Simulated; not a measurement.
TiO2 in space group Pnma (No. 62; Ti on 4c, O on 4c, O on 4c), the unnamed program at the PBE level (PAW), all energies at zero smearing, with the estimated change up to a 700 eV cutoff added, with one set of potentials and settings (totals compare only within such a set). Cell of 12 atoms (4 Ti, 8 O): -14554.990 eV.

```csv
element,reference phase,E (eV/atom)
Ti,"P6/mmm, 3 atoms in the cell",-2499.6739
O,"C2/m, 4 atoms in the cell, spin-polarised",-565.0000
```

Formation energy per atom, worked out: (-14554.990 − 4×(-2499.6739) − 8×(-565.0000))/12 = -3.025 eV/atom (-292 kJ per mol of atoms), at 0 K, without zero-point energy or fitted corrections.

The workflow started from a Materials Project entry (that database holds measured and hypothetical structures alike); the Crystallography Open Database files this formula in space group No. 62, but the cells were not matched. It is not the phase usual at ambient conditions (space group No. 61, 136, 141). Symmetry was held in the PBE relaxation; whether a distortion lowers the energy is not shown. No spin polarisation was allowed. The references are the lowest solids computed at this level, not always the standard phases (solids in place of the gases).

Potentials: the later of the program's two PAW sets.
